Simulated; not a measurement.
Be₁₂W (space group I4/mmm)

```cif
data_Be24W2
_chemical_formula_sum 'Be24 W2'
_space_group_name_H-M_alt 'I4/mmm'
_space_group_IT_number 139
_space_group_name_Hall '-I 4 2'
_cell_length_a 7.17025
_cell_length_b 7.17025
_cell_length_c 4.18382
_cell_angle_alpha 90.000
_cell_angle_beta 90.000
_cell_angle_gamma 90.000
loop_
_atom_site_label
_atom_site_type_symbol
_atom_site_symmetry_multiplicity
_atom_site_Wyckoff_symbol
_atom_site_fract_x
_atom_site_fract_y
_atom_site_fract_z
_atom_site_occupancy
Be1 Be 8 i 0.00000 0.35071 0.00000 1
Be2 Be 8 f 0.25000 0.25000 0.25000 1
Be3 Be 8 j 0.00000 0.21039 0.50000 1
W1 W 2 a 0.00000 0.00000 0.00000 1
```
(The calculation used a cell of 13 atoms; values per cell refer to that cell.)

Equation-of-state scan: isotropic scaling of the cell above, V₀ being its volume. The atoms relax within the cell's symmetry.

The numbers are results of PBEsol (plane waves to 420 eV, PAW, scalar-relativistic), not measurements. k mesh 10×10×10 (Γ-centred), Fermi-Dirac smearing 0.05 eV. Energies are smeared free energies. With the shape held, the modulus is that of even scaling; a crystal free to change shape is softer. Be12W is run without spin polarisation. Be12W was relaxed with its symmetry unable to fall. Spin-orbit coupling is left out, though W is heavy. The relaxation of Be12W began in C2/m and ended in this group. This structure of Be12W comes from the Materials Project and wasn't matched to a measured cell, so whether it has been observed is unchecked. ΔE is measured from the relaxed starting cell. The last digit holds for this mesh only.

```
V (Å³/atom)  ΔE (meV/atom)
-----------  -------------
7.777                 15.1
7.859                 10.3
7.942                  6.5
8.025                  3.6
8.108                  1.6
8.190                  0.4
8.273                  0.0
8.356                  0.4
8.439                  1.5
8.521                  3.3
8.604                  5.8
8.687                  8.9
8.769                 12.6
```

Question: What is the fitted pressure derivative B₀′?

Answer: 3.6.

Question: What bulk modulus at fixed cell shape B₀ follows from a third-order Birch-Murnaghan fit?

Answer: 148 GPa.

(Under strain, the slope of the energy per volume gives the stress and its curvature an elastic modulus.)
